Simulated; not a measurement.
MgF$_{2}$:
Space group P4₂/mnm (No. 136); a = b = 4.6260 Å, c = 3.0493 Å, α = β = γ = 90.00°

| atom | site | symmetry | x | y | z |
|---|---|---|---|---|---|
| Mg | 2a | m.mm | 0.0000 | 0.0000 | 0.0000 |
| F | 4f | m.2m | 0.3029 | 0.3029 | 0.0000 |

Relaxed at zero pressure with plane-wave PAW r²SCAN.

Q: The volume is raised by 6 % and shape and atoms relax at that volume. What pressure results, and how do the axes share the change?

A: -5.3 GPa; a 2.2 %, b 2.2 %, c 1.6 %; the energy rises by 11 meV/atom.

Q: The gap sampled on the k-mesh is 8.06 eV before. And after?

A: 7.67 eV.

Q: Give the new structure.

A: 
Space group P4₂/mnm (No. 136); a = 4.726 Å, b = 4.726 Å, c = 3.097 Å, α = 90.00°, β = 90.00°, γ = 90.00°

| atom | site | symmetry | x | y | z |
|---|---|---|---|---|---|
| Mg | 2a | m.mm | 0.0000 | 0.0000 | 0.0000 |
| F | 4f | m.2m | 0.3043 | 0.3043 | 0.0000 |

The phase is kept; no other phase was compared at this pressure.

Space group P4_2/mnm (rutile). The cell was relaxed with r²SCAN under the symmetry of its start.

Potentials: the earlier of the program's two PAW sets. The files were generated under PBE; for other functionals the program regenerates the frozen cores, and for LDA and PBEsol the local potential too.
